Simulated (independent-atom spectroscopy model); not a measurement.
## Ion backscattering of CsMnMoO₃F₃

Material: CsMnMoO₃F₃, density 4.13 g/cm³ (from a DFT-relaxed cell). Simulated ion backscattering from a thin film (Rutherford cross sections with L'Ecuyer screening, mean atomic weights, no energy loss or resonances); ideal resolution, and atoms about as light as the ion give no peak.

Conditions: 0.2 MeV ¹H ions, scattering angle 170°.

```csv
energy (keV),assignment,relative intensity,kinematic factor,cross section (b/sr)
155.7,O,6.6,0.7786,2.08
162.0,F,8.4,0.8100,2.64
186.0,Mn,21.4,0.9298,20.2
191.8,Mo,59.3,0.9592,55.9
194.1,Cs,100.0,0.9704,94.4
```

Task: How do the shares of the listed intensity compare with the atomic fractions?

Result: Cs: 51.1 % of the intensity, 11.1 % of the atoms; Mo: 30.3 % of the intensity, 11.1 % of the atoms; Mn: 10.9 % of the intensity, 11.1 % of the atoms; F: 4.3 % of the intensity, 33.3 % of the atoms; O: 3.4 % of the intensity, 33.3 % of the atoms. The Rutherford cross section grows roughly as Z².
